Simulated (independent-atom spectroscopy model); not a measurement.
Simulated: specular X-ray reflectivity by Parratt recursion with Névot-Croce roughness and Henke factors; no beam divergence or background; θ is the grazing angle of incidence, not 2θ. Photon energy 8047.8 eV (λ = 1.5406 Å).

Question: A film of ZnO lies on Si (density 2.33 g/cm³, roughness 0.29 nm). What thickness, density and surface roughness give this curve?

```
θ (°)  log₁₀ R
 0.08     0.00
 0.11    -0.01
 0.14    -0.01
 0.17    -0.01
  0.2    -0.01
 0.23    -0.02
 0.26    -0.03
 0.29    -0.04
 0.32    -0.14
 0.35    -1.01
 0.38    -0.77
 0.41    -1.88
 0.44    -1.25
 0.47    -1.37
  0.5    -2.29
 0.53    -1.84
 0.56    -1.69
 0.59    -2.16
 0.62    -2.70
 0.65    -2.11
 0.68    -2.12
 0.71    -2.68
 0.74    -2.92
 0.77    -2.41
  0.8    -2.45
 0.83    -3.00
 0.86    -3.21
 0.89    -2.70
 0.92    -2.71
 0.95    -3.20
 0.98    -3.52
 1.01    -2.97
 1.04    -2.92
 1.07    -3.32
  1.1    -3.83
 1.13    -3.25
 1.16    -3.11
 1.19    -3.42
 1.22    -4.04
 1.25    -3.54
 1.28    -3.30
 1.31    -3.50
 1.34    -4.12
 1.37    -3.84
  1.4    -3.50
 1.43    -3.59
 1.46    -4.11
 1.49    -4.16
 1.52    -3.71
 1.55    -3.69
```

Answer: The curve was made with thickness 33.7 nm, density 5.35 g/cm³ and roughness 0.12 nm. In a fit the fringe spacing fixes the thickness, the fringe contrast, and the critical angle where the film's is the higher one, the density, and the decay at high angle the roughness. Three successive clear minima on this grid, from 1.22° to 1.49°, give λ/(2Δsin θ) ≈ 33 nm without a refraction correction.
